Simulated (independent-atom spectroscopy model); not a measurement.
Calculated: angle-resolved photoelectron peak ratio of a uniform film on a substrate, with effective attenuation lengths from TPP-2M inelastic mean free paths (nominal band gaps) corrected for elastic scattering by the single-scattering albedo, Dirac-Hartree-Slater cross sections, magic-angle geometry in the dipole approximation. Angles are from the surface normal. Film BaTiO₃ (5.43 g/cm³) on Si (2.33 g/cm³), photon energy 1486.7 eV, peaks Ba 3d5/2 (film) and Si 2s (substrate).

Attenuation lengths: 1.24 nm for the film peak in the film, 2.10 nm for the substrate peak in the film and 2.75 nm in the substrate.

Question: The model is R = R∞·[1 − exp(−d/(L_f cos θ))]/exp(−d/(L_s cos θ)), with L_f and L_s the lengths of the film and substrate peaks in the film, and R∞ = 3.350 the ratio of the two bulk signals. How thick is the film?

```
emission angle (°)  film/substrate ratio
                 0                  1.38
                10                  1.41
                20                  1.48
                30                  1.61
                40                  1.83
                45                  2.00
                50                  2.22
                55                  2.51
```

Answer: d = 0.49 nm. At normal emission 1 − exp(−d/L_f) = 0.327 and exp(−d/L_s) = 0.792, which gives R ≈ 1.38.
